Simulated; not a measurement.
Values for one crystal, relaxed and computed with plane-wave PAW PBE; other levels are named.

* **Volume per atom**: 11.15 Å³
* **Band gap**: 1.77 eV (direct)
* **Valence-band maximum**: at Γ
* **Bulk modulus (Birch–Murnaghan fit)**: 157 GPa
* **Electron effective mass**: 0.28, 0.28, 0.29 mₑ (principal values)
* **Pressure derivative B′**: 4.1
* **Formation energy from the elements (no fitted shifts)**: -1.50 eV/atom

Q: Which of these materials gives this?
A. MgAl3N3O, Pm (Pearson symbol mP8)
B. MgIn2O4, I-4 (In on 2b, In on 2d, Mg on 2a, O on 8g)
C. SiN2, Pa-3 (Si on 4a, N on 8c)
D. MgTe, zinc blende

A: A, MgAl3N3O, Pm (Pearson symbol mP8)

The start of the workflow was typed in or built on a structure type; neither database checked (COD, Materials Project) lists it. Whether it is the stable phase at ambient conditions was not checked. The cell was relaxed with PBE under the symmetry of its start; its stability against distortions is not shown here. The references are the lowest solids computed at this level, not always the standard phases (solids in place of the gases).

Potentials: the earlier of the program's two PAW sets.
